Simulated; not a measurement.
With PBEsol in a plane-wave PAW code, Ti in the diamond structure (Fd-3m) relaxes to a = 5.865 Å. Ti has 4 nearest neighbours from 2.54 Å (tetrahedral).

Electronic character: metallic (no gap). The magnetic state found is ferromagnetic.

An equation-of-state fit gives a bulk modulus of 222 kbar. The relaxed-ion elastic constants in GPa are C11 = -17.6, C12 = 41.4, C44 = -149.

The start of the workflow was typed in or built on a structure type; neither database checked (COD, Materials Project) lists it. It is not the phase usual at ambient conditions (space group No. 194). Symmetry was held in the PBEsol relaxation. At this level the phase is mechanically unstable. The final state is ferromagnetic, chosen from 4 collinear starts compared on coarse meshes (ties went to the first, and starts can fall back to one state), not a proven ground state. As this level gives no gap, shear constants depend on the k-mesh and smearing (Fermi–Dirac, 0.1 eV here).

Potentials: the later of the program's two PAW sets.
